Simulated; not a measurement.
**Troubleshooting: KAuCl**

The cell (6 atoms) is KAuCl as a thin unrelaxed slab with vacuum.

All numbers below come from DFT, PBE, PAW, plane waves, scalar-relativistic in a development build ahead of 0.2.0.

```yaml
crystal:
  lattice:
    - [4.373675, 0.0, 0.0]
    - [2.104709, -10.660498, 0.0]
    - [0.0, 0.0, 12.683265]
  atoms:
    - { symbol: Au, position: [0.502314, 0.78085, 0.089439] }
    - { symbol: Au, position: [0.750983, 0.276009, 0.050751] }
    - { symbol: K, position: [0.372659, 0.10752, 0.211243] }
    - { symbol: K, position: [0.122665, 0.538135, 0.07136] }
    - { symbol: Cl, position: [0.755057, 0.405023, 0.235162] }
    - { symbol: Cl, position: [0.992628, 0.86891, 0.171923] }
hamiltonian:
  xc: pbe
  pseudopotentials: { kind: paw }
basis:
  ecutwfc: 420
kpoints:
  mp_grid: { grid: [5, 2, 1] }
scf:
  occupations: { method: fermi_dirac, width: 0.05 }
  lower_state_search: "off"
  max_iter: 8
output:
  forces: true
  stress: false
```

The starting density is a sum of atomic densities corrected by a trained network, so it is already close to self-consistency.

The run was started with:
```sh
dft run input.yaml --threads 2 --pin off --max-ram 5120MiB --backend cpu --events-out ev --progress --plain --runs-dir out
```

It took 4.6 s on 2 threads of Intel(R) Xeon(R) Platinum 8488C (Sapphire Rapids), on a shared host, peak memory 0.71 GiB.

```json
{"iteration": "1", "Harris–Foulkes energy + 31536 (eV)": "0.7627", "density residual (eV)": "1.68e-02"}
{"iteration": "2", "Harris–Foulkes energy + 31536 (eV)": "0.7572", "density residual (eV)": "6.95e-03"}
{"iteration": "3", "Harris–Foulkes energy + 31536 (eV)": "0.7585", "density residual (eV)": "1.21e-03"}
{"iteration": "4", "Harris–Foulkes energy + 31536 (eV)": "0.7585", "density residual (eV)": "1.35e-04"}
{"iteration": "5", "Harris–Foulkes energy + 31536 (eV)": "0.7585", "density residual (eV)": "4.34e-05"}
{"iteration": "6", "Harris–Foulkes energy + 31536 (eV)": "0.7585", "density residual (eV)": "2.03e-05"}
{"iteration": "7", "Harris–Foulkes energy + 31536 (eV)": "0.7585", "density residual (eV)": "9.95e-06"}
{"iteration": "8", "Harris–Foulkes energy + 31536 (eV)": "0.7585", "density residual (eV)": "1.35e-06"}
```

The run ends with: did not converge after 8 iterations: dr2 = 1.35e-6 (threshold 1.00e-7), under the density mixer `msr1`, which `scf.mixing.algorithm: auto` chose by the deck's other keys (type `scf.mixing.algorithm: msr1` to keep it) [...]

**Question.** What is going wrong, and which changes make it converge?

**Answer.** The run is cut off after 8 iterations, too early to settle (residual 1.7e-02 eV at the start, 1.3e-06 eV at the end). The setting at fault is “iteration limit 8”: with the default settings (MSR1 mixing, preconditioner LDOS) the same cell converges in 10 iterations, without spin polarisation. The iteration limit is simply too low. Changes that cure it: iteration limit raised to 200 (10 iterations).
